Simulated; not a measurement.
The relaxed structure here is a generated cell of WS2: the first start was made by placing the elements on the sites of a structure type, and the end was not matched to a known phase here, so it may be hypothetical. Known forms of WS2 include space group No. 194.

One stationary structure of WS₂. Space group Fddd (No. 70). The numbers are results of r2SCAN (plane waves to 500 eV, PAW, scalar-relativistic), not measurements.

```cif
data_S16W8
_chemical_formula_sum 'S16 W8'
_space_group_name_H-M_alt 'Fddd :1'
_space_group_IT_number 70
_space_group_name_Hall 'F 2 2 -1d'
_cell_length_a 4.46635
_cell_length_b 7.75211
_cell_length_c 10.13417
_cell_angle_alpha 90.000
_cell_angle_beta 90.000
_cell_angle_gamma 90.000
loop_
_space_group_symop_operation_xyz
  'x, y, z'
  '-x, -y, z'
  'x, -y, -z'
  '-x, y, -z'
  '-x+1/4, -y+1/4, -z+1/4'
  'x+1/4, y+1/4, -z+1/4'
  '-x+1/4, y+1/4, z+1/4'
  'x+1/4, -y+1/4, z+1/4'
  'x, y+1/2, z+1/2'
  '-x, -y+1/2, z+1/2'
  'x, -y+1/2, -z+1/2'
  '-x, y+1/2, -z+1/2'
  '-x+1/4, -y+3/4, -z+3/4'
  'x+1/4, y+3/4, -z+3/4'
  '-x+1/4, y+3/4, z+3/4'
  'x+1/4, -y+3/4, z+3/4'
  'x+1/2, y, z+1/2'
  '-x+1/2, -y, z+1/2'
  'x+1/2, -y, -z+1/2'
  '-x+1/2, y, -z+1/2'
  '-x+3/4, -y+1/4, -z+3/4'
  'x+3/4, y+1/4, -z+3/4'
  '-x+3/4, y+1/4, z+3/4'
  'x+3/4, -y+1/4, z+3/4'
  'x+1/2, y+1/2, z'
  '-x+1/2, -y+1/2, z'
  'x+1/2, -y+1/2, -z'
  '-x+1/2, y+1/2, -z'
  '-x+3/4, -y+3/4, -z+1/4'
  'x+3/4, y+3/4, -z+1/4'
  '-x+3/4, y+3/4, z+1/4'
  'x+3/4, -y+3/4, z+1/4'
loop_
_atom_site_label
_atom_site_type_symbol
_atom_site_symmetry_multiplicity
_atom_site_Wyckoff_symbol
_atom_site_fract_x
_atom_site_fract_y
_atom_site_fract_z
_atom_site_occupancy
S1 S 16 f 0.00000 0.32753 0.00000 1
W1 W 8 a 0.00000 0.00000 0.00000 1
```
(The calculation used a cell of 6 atoms; values per cell refer to that cell.)

For WS2, the volume per atom comes out as 14.62 Å³, the band gap comes out as no gap (metallic) and the density of states at the Fermi level is about 0.78 states/eV/atom (0.05 eV Fermi–Dirac broadening, 13×13×13 k-mesh). The shortest distances is S–S 2.54 Å; S–W 2.54 Å; W–W 3.38 Å and the k-mesh comes out as 13×13×13.

No spin polarisation in the result.

The run could not lose the symmetry of its start: the end is stationary, and may be a saddle point rather than a minimum.
